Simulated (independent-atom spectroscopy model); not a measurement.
Ion backscattering of Be₂V

Material: Be₂V, density 3.953 g/cm³ (from a DFT-relaxed cell). Simulated ion backscattering from a thin film (Rutherford cross sections with L'Ecuyer screening, mean atomic weights, no energy loss or resonances); ideal resolution, and atoms about as light as the ion give no peak.

Conditions: 1.5 MeV ⁴He ions, scattering angle 165°.

```tsv
energy (keV)	assignment	relative intensity	kinematic factor	cross section (b/sr)
229	Be	4.0	0.1527	0.0249
1101	V	100.0	0.7338	1.24
```
